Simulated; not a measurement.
Input:

Input:
```yaml
crystal:
  lattice:
    - [3.9632813687, 0.0, 0.0]
    - [0.0, 3.9632813687, 0.0]
    - [0.0, 0.0, 6.0244120098]
  atoms:
    - { symbol: Cu, position: [0.0, 0.0, 0.0] }
    - { symbol: Cu, position: [0.5, 0.5, 0.0] }
    - { symbol: Cu, position: [0.5, 0.0, 0.2632240427] }
    - { symbol: Cu, position: [0.0, 0.5, 0.7367759573] }
    - { symbol: Sb, position: [0.5, 0.0, 0.6971664346] }
    - { symbol: Sb, position: [0.0, 0.5, 0.3028335654] }
kpoints:
  mp_grid: { grid: [10, 10, 7] }
basis: { xc_grid: 2 }
hamiltonian:
  xc: pbesol
  pseudopotentials: { kind: paw }
scf:
  occupations: { method: gaussian, width: 0.05 }
relax:
  f_tol: 0.002
  max_steps: 60
  cell: { stress_tol: 0.015 }
output: { eigenvalues: true }
```

Output (shortened):

```
Pseudopotential: Cu, paw, valence charge 19
Pseudopotential: Sb, paw, valence charge 15
Functional definition: PBEsol
Crystal: 6 atoms, lattice volume = 94.629 Å³
Basis set: ecut = 420 eV, 1821 PW (Γ), exchange–correlation on 54×54×90 points (8 copies of the dense FFT grid, shifted against one another)
Bands: 64, of which v1, the nominal top of the filled ones, is band 53 counted from 1 (52 counted from 0)
Symmetry: 16 space group operations
Space group: P4/nmm (ITA 129), of the structure as read, at distance tolerance 4.6e-5 Å
k-points: 84 of 700
SCF 1 converged in 9 iterations: F = -39171.228409 eV  dr2 = 1.95e-8
relax step   1: F+E_penalty+E_count = -39171.22840941 eV  Δ(F+E_penalty+E_count) = +0.000e0 eV  max|allowed force component| = 4.565e-2 eV/Å  Δτ_max = 0.0000 Å  P = +0.059 GPa  Ω = 94.629 Å³  (9 SCF iters, dr2 threshold 1.00e-7 eV, accepted)
Crystal: 6 atoms, lattice volume = 94.641 Å³
SCF 2 converged in 6 iterations: F = -39171.229003 eV  dr2 = 2.10e-8
relax step   2: F+E_penalty+E_count = -39171.22900304 eV  Δ(F+E_penalty+E_count) = -5.936e-4 eV  max|allowed force component| = 1.692e-2 eV/Å  Δτ_max = 0.0048 Å  P = +0.076 GPa  Ω = 94.641 Å³  energy of the carried Pulay correction = -6.175e-6 eV  (6 SCF …
Crystal: 6 atoms, lattice volume = 94.670 Å³
Basis set: ecut = 420 eV, 1829 PW (Γ), exchange–correlation on 54×54×90 points (8 copies of the dense FFT grid, shifted against one another)
SCF 3 converged in 6 iterations: F = -39171.229087 eV  dr2 = 8.72e-9
relax step   3: F+E_penalty+E_count = -39171.22908743 eV  Δ(F+E_penalty+E_count) = -8.440e-5 eV  max|allowed force component| = 6.401e-3 eV/Å  Δτ_max = 0.0018 Å  P = +0.007 GPa  Ω = 94.670 Å³  energy of the carried Pulay correction = -2.130e-5 eV  (6 SCF …
Crystal: 6 atoms, lattice volume = 94.667 Å³
SCF 4 converged in 6 iterations: F = -39171.229097 eV  dr2 = 7.81e-10
relax step   4: F+E_penalty+E_count = -39171.22909679 eV  Δ(F+E_penalty+E_count) = -9.359e-6 eV  max|allowed force component| = 1.092e-3 eV/Å  Δτ_max = 0.0010 Å  P =  0.000 GPa  Ω = 94.667 Å³  energy of the carried Pulay correction = -1.964e-5 eV  (6 SCF …
Crystal: 6 atoms, lattice volume = 94.667 Å³
SCF 5 converged in 11 iterations: F = -39171.229137 eV  dr2 = 9.33e-17
relax step   5: F+E_penalty+E_count = -39171.22913694 eV  Δ(F+E_penalty+E_count) = -4.015e-5 eV  max|allowed force component| = 1.090e-3 eV/Å  Δτ_max = 0.0000 Å  P = -0.001 GPa  Ω = 94.667 Å³  stress off target by 2.98e-3 GPa  SCF on the basis re-selected at …
SCF converged after 11 iterations
Stability not checked: this state was not tested for a lower state beside it, because too few of the mixer's solves of this state at the end of the SCF gave a …
Free energy (F): -39171.229137 eV
Harris-Foulkes:  -39171.229137 eV  (|F-HF|=7.28e-12)
Internal energy: -39171.226724 eV  (E = F + TS)
E sigma→0 (E₀):  -39171.227931 eV
Entropy (-TS):   -0.002413 eV (-0.402 meV/atom)
Fermi energy:    15.275941 eV
--- Per-component energies (eV) ---
  E_band       = -1764.223309
  E_kinetic    = 1620.455919
  E_local      = -22020.122045  (includes V_loc(G=0)·N_el)
  E_nonlocal   = 2308.248511
  E_hartree    = 9896.445274
  E_xc         = -632.498056
  E_vxc        = -656.825908  (∫ρ·V_xc dr)
  E_paw        = -15517.263440  (= ΣΔE_a)
  E_vpaw       = -2808.871286  (= ΣTr[D̂ρ^β])
  E_aug_tail   = 0.000951  (compensation charges beyond the density's cutoff)
  E_ewald      = -14827.982362
  E_core_change = 1.488523  (= ΣΔE_core)
  E_smearing   = -0.002413  (= −TS)
  E_closure    =  0.000000  (closes the sum)
  Σ components = -39171.229137   (vs F -39171.229137, Δ=0.00e0)
--- Forces (eV/Å), atoms counted from 1 ---
  atom   1  Cu     0.00000000     0.00000000     0.00000000
  atom   2  Cu     0.00000000     0.00000000     0.00000000
  atom   3  Cu     0.00000000     0.00000000     0.00109018
  atom   4  Cu     0.00000000     0.00000000    -0.00109018
  atom   5  Sb     0.00000000     0.00000000     0.00018990
  atom   6  Sb     0.00000000     0.00000000    -0.00018990
  max |Σ_I F_I| component: 2.08e-17 eV/Å
--- Stress (GPa, compression-positive) ---
       -0.000001       0.000000       0.000000
        0.000000      -0.000001       0.000000
        0.000000       0.000000      -0.002981
  P = ⅓ Tr σ = -0.0010 GPa (-0.010 kbar)
--- Band table (eV; the first three rows and the last of 84) ---
  k-point 0: bands = ["-97.6020", "-97.5995", "-97.2939", "-97.2938", "-55.1869", "-55.1825", "-55.1116", "-55.1116", "-55.0934", "-55.0934", "-54.8322", "-54.8322", "-54.8316", "-54.8316", "-54.8211", "-54.8198", "-13.8582", "-13.8516", "-13.8488", …
  k-point 1: bands = ["-97.6021", "-97.5996", "-97.2939", "-97.2938", "-55.1869", "-55.1826", "-55.1116", "-55.1116", "-55.0934", "-55.0934", "-54.8322", "-54.8322", "-54.8316", "-54.8316", "-54.8211", "-54.8198", "-13.8580", "-13.8516", "-13.8490", …
  k-point 2: bands = ["-97.6021", "-97.5996", "-97.2940", "-97.2938", "-55.1870", "-55.1826", "-55.1116", "-55.1116", "-55.0934", "-55.0934", "-54.8322", "-54.8322", "-54.8316", "-54.8316", "-54.8211", "-54.8199", "-13.8575", "-13.8513", "-13.8494", …
  k-point 83: bands = ["-97.6007", "-97.6007", "-97.2939", "-97.2939", "-55.1856", "-55.1856", "-55.1137", "-55.1137", "-55.0911", "-55.0911", "-54.8331", "-54.8331", "-54.8316", "-54.8316", "-54.8193", "-54.8193", "-13.8544", "-13.8544", "-13.8368", …
--- Relaxed structure (4 steps of the walk, 4 accepted, 1 SCFs on fresh bases) ---
  F+E_penalty+E_count = -39171.22913694 eV   max|allowed force component| = 1.090e-3 eV/Å   (the final SCF, on the basis selected at the relaxed cell)
  cell:  # Å, volume = 94.6668 Å³
    - [3.957474071515695, 0.0, 0.0]
    - [0.0, 3.957474071515695, 0.0]
    - [0.0, 0.0, 6.0445181986888]
  atoms:
    - { symbol: Cu, position: [0.0, 0.0, 0.0] }
    - { symbol: Cu, position: [0.5, 0.5, 0.0] }
    - { symbol: Cu, position: [0.5, 0.0, 0.26400224434357195] }
    - { symbol: Cu, position: [0.0, 0.5, 0.7359977556564282] }
    - { symbol: Sb, position: [0.5, 0.0, 0.6977588518952117] }
    - { symbol: Sb, position: [0.0, 0.5, 0.30224114810478825] }
```

Cost: about 2.1 core-minutes (a rough figure) on shared cores.

The first step of the workflow began from a Materials Project structure, measured or hypothetical; the Crystallography Open Database files this formula in space group No. 129, but the cells were not matched. Whether it is the stable phase at ambient conditions was not checked. The cell was relaxed with PBEsol under the symmetry of its start; whether a distortion lowers the energy is not shown. No spin polarisation was allowed. Spin–orbit coupling is left out wherever it is not named.

Potentials: the later of the program's two PAW sets.

The program is a plane-wave DFT code.
